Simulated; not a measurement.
ZrB2 (P6/mmm), relaxed and computed with several functionals (plane waves, PAW). Much of their spread follows the volume that each gives.

| functional | V (Å³/atom) | B₀ by P(V) fit (GPa) |
|---|---|---|
| r²SCAN | 10.28 | 242 |
| LDA | 9.88 | 260 |
| PBEsol | 10.08 | 250 |
| PBE | 10.28 | ? |

Q: Fit a straight line to ln B₀ against ln V and predict the withheld value.

A: Least squares on the 3 shown rows: ln B₀ = -1.81 × ln V + (9.706), with a scatter of 0 %. For PBE this gives 242. The run itself gave 238, outside the scatter: the line misses something about this case.

All cells were relaxed under the symmetry of their starts (and spin orders); stability against distortions was not tested throughout. Rows with no word on spin ran without spin polarisation. Scalar-relativistic: spin–orbit coupling is off unless named, which matters more the heavier the elements.

Potentials: the later of the program's two PAW sets.

The program is a plane-wave DFT code.
